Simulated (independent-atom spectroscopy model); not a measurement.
**X-ray reflectivity of Sn / SiO₂**

Simulated: specular X-ray reflectivity by Parratt recursion with Névot-Croce roughness and Henke factors; no beam divergence or background; θ is the grazing angle of incidence, not 2θ. Photon energy 10000 eV; layers from the top.

```csv
layer,density (g/cm³),thickness (nm),roughness of its top (nm)
Sn,6.31,6.42,0.8
SiO₂,2.2,substrate,0.67
```

```tsv
θ (°)	log₁₀ R
0.1	-0.03
0.15	-0.05
0.2	-0.26
0.25	-0.49
0.3	-0.73
0.35	-1.02
0.4	-1.34
0.45	-1.72
0.5	-2.18
0.55	-2.78
0.6	-3.56
0.65	-3.65
0.7	-3.32
0.75	-3.19
0.8	-3.20
0.85	-3.29
0.9	-3.46
0.95	-3.70
1	-4.04
1.05	-4.51
1.1	-5.27
1.15	-6.40
1.2	-5.40
1.25	-5.07
1.3	-4.97
1.35	-4.99
1.4	-5.10
1.45	-5.29
1.5	-5.55
1.55	-5.91
1.6	-6.41
1.65	-7.18
1.7	-7.63
1.75	-7.09
1.8	-6.87
1.85	-6.82
1.9	-6.88
1.95	-7.01
2	-7.21
2.05	-7.48
2.1	-7.82
2.15	-8.22
2.2	-8.62
2.25	-8.81
2.3	-8.80
2.35	-8.79
2.4	-8.84
2.45	-8.95
```

The reflectivity stays below one half from 0.25° on. Away from its ends the grid shows 4 minima deeper than 0.02 in log₁₀ R, and log₁₀ R is -8.9 at 2.45°.
